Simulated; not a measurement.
KNbO₃:
```yaml
crystal:
  lattice:
    - [3.98130, 0.00000, 0.00000]
    - [0.00000, 3.98130, 0.00000]
    - [0.00000, 0.00000, 3.98130]
  atoms:
    - { symbol: K, position: [0.00000, 0.00000, 0.00000] }
    - { symbol: Nb, position: [0.50000, 0.50000, 0.50000] }
    - { symbol: O, position: [0.00000, 0.50000, 0.50000] }
    - { symbol: O, position: [0.50000, 0.50000, 0.00000] }
    - { symbol: O, position: [0.50000, 0.00000, 0.50000] }
```

Relaxed with HSE06.

Q: Give the Bader charges and basin volumes of the independent atoms, HSE06 in a plane-wave PAW code.

A: 

| atom | Bader charge (e) | Bader volume (Å³) |
|---|---|---|
| K1 | +0.84 | 15.4 |
| Nb2 | +2.96 | 8.8 |
| O3 | -1.27 | 13.0 |

Space group Pm-3m (cubic perovskite). This is a known high-temperature phase of the composition, computed here at zero pressure and temperature. The HSE06 relaxation kept the symmetry of its start; its stability against distortions is not shown here. No spin polarisation was allowed.

Potentials: the later of the program's two PAW sets.
